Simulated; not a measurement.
Q: Each is relaxed and computed with DFT-LDA with PAW potentials. Which is the only one with a gap?
(A) Si2W, MoSi2 or CaC2 type
(B) WO3, P6/mmm (W on 3f, O on 6l, O on 3g)
(C) HfB2, P6/mmm (Hf on 1a, B on 2d)
(D) MgB2, P6/mmm (Mg on 1a, B on 2d)

A: B, WO3, P6/mmm (W on 3f, O on 6l, O on 3g). WO3: gap 0.59 eV (indirect); Si2W: metal; HfB2: metal; MgB2: metal. Standing as an ambient phase not checked: WO3, P6/mmm (W on 3f, O on 6l, O on 3g). Unstable at this level: WO3, P6/mmm (W on 3f, O on 6l, O on 3g). All cells were relaxed under the symmetry of their starts (and spin orders); stability against distortions was not tested throughout. Rows with no word on spin ran without spin polarisation. Spin–orbit coupling is left out wherever it is not named.

Potentials: the later of the program's two PAW sets.
